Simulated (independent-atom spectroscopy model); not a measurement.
MgNb₄VO₁₂: microprobe k-ratios

Material: MgNb₄VO₁₂, density 4.622 g/cm³ (from a DFT-relaxed cell). k-ratios are calculated against notional pure-element standards by Monte Carlo with 8000 tracks; absorption is included, secondary fluorescence is not, and H to Be give no line. Absorption of lines under 1 keV comes from tables that are poor there, so their k-ratios are uncertain by tens of per cent; lines near an edge of the matrix are ill-defined too.

Beam 20 keV at normal incidence, take-off angle 52.5°.

```tsv
line	mass share (%)	k-ratio	k / mass fraction	escaping fraction	mean depth (nm)
Mg Kα	3.8	0.0223	0.59	0.44	640
Nb Lα	58.2	0.519	0.89	0.78	610
V Kα	8.0	0.0705	0.88	0.90	540
O Kα	30.1	0.0625	0.21	0.10	670
```

Run: 2.6 s of CPU time on 1 thread of Intel(R) Xeon(R) Processor @ 2.60GHz (shared host), peak memory 0.87 GiB. The time includes the standards where they had not yet been cached.
